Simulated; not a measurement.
PaGe (space group Fm-3m, from a cell of ThGe)

Computed with an electronic-structure code (plane waves, PAW, 500 eV cutoff): r²SCAN, scalar-relativistic, collinear spin, Γ-centred 10×10×10 mesh, 0.05 eV Gaussian smearing; PAW files: the program's generated set soft_2.

```yaml
crystal:
  lattice:
    - [0.00000, 2.91827, 2.91827]
    - [2.91827, 0.00000, 2.91827]
    - [2.91827, 2.91827, 0.00000]
  atoms:
    - { symbol: Pa, position: [0.50000, 0.50000, 0.50000] }
    - { symbol: Ge, position: [0.00000, 0.00000, 0.00000] }
```

The cell came from substitution into a structure type; whether the compound takes it is for experiment to say.

Magnetic state: non-magnetic, site spin moments none.

The run above is the reference. The same cell was run again with other input settings; several of them aren't fit for production, so the rows show the settings' effect and aren't properties of the material.

| keys changed | outcome | ΔE (meV/atom) | P (GPa) | gap on the mesh (eV) | cell moment (μB) | largest force component (eV/Å) | SCF iterations | rough core-seconds | new warnings |
| --- | --- | --- | --- | --- | --- | --- | --- | --- | --- |
| none (reference) | converged | 0.0 | 0.0 | metal | 0.00 | 0.000 | – | – | – |
| hamiltonian.pseudopotentials: {"kind": "nc"} | converged | – | -13.6 | metal | 0.00 | 0.000 | 20 | 110 | cutoff below recommended |
| kpoints.mp_grid.grid: [10, 10, 10] → [15, 15, 15] | converged | 0.3 | 0.0 | metal | 0.13 | 0.000 | 24 | 220 | – |
| scf.algorithm: "density_mixing" | converged | 0.0 | 0.0 | metal | 0.00 | 0.000 | 17 | 50 | – |

ΔE is the energy with the smearing extrapolated to zero. It is left out where the change alters the Hamiltonian or the spin treatment. The varied runs start from atomic densities (corrected by the program's trained start where that serves), with the default search for lower states unless a row changes it.

Question: What happens with these changes: scf.occupations.width: 0.05 → 0.15?

Answer: outcome converged, ΔE (meV/atom) 0.4, P (GPa) 0.1, gap on the mesh (eV) metal, cell moment (μB) 0.00, largest force component (eV/Å) 0.000, SCF iterations 22, rough core-seconds 70.

Question: What happens with these changes: accuracy: "low"; basis.ecutwfc: 500 → "800 eV"; hamiltonian.xc: "r2scan" → "revpbe"?

Answer: outcome converged, P (GPa) 1.9, gap on the mesh (eV) metal, cell moment (μB) 0.00, largest force component (eV/Å) 0.000, SCF iterations 11, rough core-seconds 40.

Changing scf.algorithm only steers the path to self-consistency, so the energy stays within 0.5 meV/atom.

Other pseudopotential files need their own cutoff; where it is too low, pressure and moments show the cutoff and not the files.

3 further runs (cut off, refused for memory, with changed atoms or starts, or in doubt) are left out.

Of the reference: Spin–orbit coupling, which matters for such heavy elements, is left out. The run wasn't fully tested for a lower electronic state.

Hardware for the timed runs behind this: 2 threads of Arm Neoverse N1. The hosts were shared, and the program was a development build.
